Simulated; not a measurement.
Given:

Fe3Pt (Cu3Au type)

```xyz
4
Lattice="3.6708 0.0000 0.0000 0.0000 3.6708 0.0000 0.0000 0.0000 3.6708" Properties=species:S:1:pos:R:3 pbc="T T T"
Pt     1.8354     1.8354     1.8354
Fe     0.0000     0.0000     1.8354
Fe     1.8354     0.0000     0.0000
Fe     0.0000     1.8354     0.0000
```

Equation-of-state scan: isotropic scaling of the cell above, V₀ being its volume. Symmetry pins the atoms to their sites.

Calculation: PBEsol (plane waves to 420 eV, PAW, scalar-relativistic). k mesh 13×13×13 (Γ-centred), Fermi-Dirac smearing 0.05 eV. E stands for the smeared free energy. Stress and pressure are positive under compression. The magnetic moment jumps within the scan, so the points may not all belong to one state, and nothing is fitted. Fe3Pt was relaxed with its symmetry unable to fall. Relaxed Fe3Pt ends ferromagnetic. Spin-orbit coupling is left out, though Pt is heavy. The relaxation of Fe3Pt began in I4/mmm and ended in this group. The runs started ferromagnetic; other orders were not tried. At V/V₀ = 0.840 the moment has collapsed to zero, so that point is non-magnetic. ΔE is measured from the relaxed starting cell.

The scan covers V/V₀ from 0.840 to 1.160 in 11 points.

What is ΔE at V/V₀ = 1.160?

146 meV/atom.

What is ΔE at V/V₀ = 0.840?

149 meV/atom.

What pressure does the cell carry at V/V₀ = 0.840?

27.9 GPa.

(Under strain, the slope of the energy per volume gives the stress and its curvature an elastic modulus.)
